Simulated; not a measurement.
In2O3:
```yaml
crystal:
  lattice:
    - [2.75386, 1.58994, 4.85412]
    - [-2.75386, 1.58994, 4.85412]
    - [0.00000, -3.17989, 4.85412]
  atoms:
    - { symbol: In, position: [0.14295, 0.14295, 0.14295] }
    - { symbol: In, position: [0.85705, 0.85705, 0.85705] }
    - { symbol: In, position: [0.35705, 0.35705, 0.35705] }
    - { symbol: In, position: [0.64295, 0.64295, 0.64295] }
    - { symbol: O, position: [0.54660, 0.25000, 0.95340] }
    - { symbol: O, position: [0.45340, 0.75000, 0.04660] }
    - { symbol: O, position: [0.95340, 0.54660, 0.25000] }
    - { symbol: O, position: [0.04660, 0.45340, 0.75000] }
    - { symbol: O, position: [0.25000, 0.95340, 0.54660] }
    - { symbol: O, position: [0.75000, 0.04660, 0.45340] }
```

Relaxed with r²SCAN.

Q: Give charges and volumes of the independent atoms from Bader basins, plane-wave PAW r²SCAN.

A: 

| atom | Bader charge (e) | Bader volume (Å³) |
|---|---|---|
| In1 | +1.95 | 12.0 |
| O5 | -1.30 | 13.2 |

Space group R-3c (corundum). The first step of the workflow began from a Materials Project structure, measured or hypothetical; the Crystallography Open Database files this formula in space group No. 167, but the cells were not matched. It is not the phase usual at ambient conditions (space group No. 206). Symmetry was held in the r²SCAN relaxation; whether a distortion lowers the energy is not shown.

Potentials: the later of the program's two PAW sets.
